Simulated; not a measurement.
Clean, relaxed (100) surface of Li₃Au, space group Fm-3m (No. 225) (top face towards +c; atoms held fixed, by place in the list: 1, 2, 3, 4, 5, 6):

```yaml
crystal:
  lattice:
    - [4.45209, 0.00000, 0.00000]
    - [0.00000, 4.45209, 0.00000]
    - [0.00000, 0.00000, 24.87026]
  atoms:
    - { symbol: Li, position: [0.50000, 0.00000, 0.34177] }
    - { symbol: Li, position: [0.00000, 0.50000, 0.34177] }
    - { symbol: Li, position: [0.00000, 0.00000, 0.40506] }
    - { symbol: Au, position: [0.50000, 0.50000, 0.40506] }
    - { symbol: Li, position: [0.00000, 0.50000, 0.46835] }
    - { symbol: Li, position: [0.50000, 0.00000, 0.46835] }
    - { symbol: Li, position: [0.50000, 0.50000, 0.53201] }
    - { symbol: Au, position: [0.00000, 0.00000, 0.52972] }
    - { symbol: Li, position: [0.50000, 0.00000, 0.59585] }
    - { symbol: Li, position: [0.00000, 0.50000, 0.59585] }
    - { symbol: Li, position: [0.00000, 0.00000, 0.67114] }
    - { symbol: Au, position: [0.50000, 0.50000, 0.65043] }
```

All numbers below come from an electronic-structure code, DFT PBE, scalar-relativistic, plane waves, PAW. Plane waves to 420 eV, a k mesh through Γ of 7×7×1 on the computed 12-atom cell and Gaussian smearing (0.10 eV); no spin polarisation. A dipole correction removes the field between periodic images along c.

B (atom) is adsorbed on the top face, one adsorbate per 19.8 Å², and relaxed from 3 starting sites (fractions of a and b). E_ads counts from the clean slab and the free adsorbate (spin-polarised where it has unpaired electrons); negative means bound. Heights count from the highest slab atom after relaxation. Δφ is the top face's. Δp counts per cell along +c. Bonded neighbours lie within 1.25 times the sum of covalent radii (1.35 for H) and, on that scale, within 12 % of the closest. With the adsorbate the cell is lengthened along c to keep the vacuum.

```json
{"start": "top (Li) at (0.00, 0.00)", "ends at": "(0.00, 0.00), 1 bonded neighbour (Li)", "E_ads (eV)": "-0.73", "height (Å)": "2.25", "shortest contact": "B–Li 2.25 Å", "Δφ (eV)": "+1.42", "Δp (e·Å)": "-0.152"}
{"start": "bridge (Au-Li) at (0.75, 0.25)", "ends at": "(0.90, 0.10), 5 bonded neighbours (Au and Li), largest slab move 0.6 Å", "E_ads (eV)": "-4.35", "height (Å)": "-2.07", "shortest contact": "B–Au 2.09 Å", "Δφ (eV)": "-0.51", "Δp (e·Å)": "+0.070"}
{"start": "top (Au) at (0.50, 0.50)", "ends at": "(0.50, 0.50), 1 bonded neighbour (Au), largest slab move 0.8 Å", "E_ads (eV)": "-2.84", "height (Å)": "0.72", "shortest contact": "B–Au 1.96 Å", "Δφ (eV)": "+1.27", "Δp (e·Å)": "-0.137"}
```

Among the sites tried, the lowest end comes from the bridge (Au-Li) at (0.75, 0.25) start; other sites may lie lower.

Each end is the local minimum or symmetric point that its start leads to. The slab is only 7.9 Å thick, so the energies aren't converged with thickness.

For at least one of the starts the bottom face's work function also shifts by over 0.1 eV: the slab is too thin to screen the adsorbate, so the work functions aren't converged with thickness.

The adsorbed runs have no spin polarisation, so weakly bound open-shell ends lie too high.

Wall times, where recorded: PBE cell relaxation (4 atoms), 11 s on one thread of Arm Neoverse V2; PBE single point, 2.4 min on 4 threads (processor not recorded); PBE relaxation (4 runs, 12 to 13 atoms), 1.9 to 16 min each on one thread (processor not recorded). The times give a sense of scale, and aren't a controlled comparison. Some hosts were shared, and the program was a development build.
